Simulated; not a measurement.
GaP (wurtzite, P6_3mc), the unnamed program at the PBEsol level (PAW). The conduction-band minimum lies at Γ, with 1 equivalent valley. Second derivatives d²E/dk² of the lowest band at one valley (eV·Å²), along Cartesian directions:

| direction | d²E/dk² |
|---|---|
| [100] | 61.58 |
| [010] | 61.58 |
| [001] | 6.616 |
| [110] | 61.58 |
| [101] | 34.15 |
| [011] | 34.15 |

Question: Find the principal effective masses, the density-of-states mass and the conductivity mass.

Answer: Off-diagonal terms follow from H_xy = H[110] − (H_xx + H_yy)/2, and m*/mₑ = 7.620 eV·Å² over each eigenvalue: 0.12, 0.12, 1.2. One valley's DOS mass (m₁m₂m₃)^(1/3) = 0.26, conductivity mass 3/(Σ 1/mᵢ) = 0.18 mₑ.

Question: What effective density of states Nc follows at 300 K for parabolic valleys?

Answer: Nc = 2.509e19 × 1 × (0.26)^(3/2) ≈ 3.3e18 cm⁻³.

The first step of the workflow began from a Materials Project structure, measured or hypothetical; the Crystallography Open Database copy checked does not list it. It is not the phase usual at ambient conditions (space group No. 216). Symmetry was held in the PBEsol relaxation; its stability against distortions is not shown here. Spin–orbit coupling is left out wherever it is not named.

Potentials: the later of the program's two PAW sets.
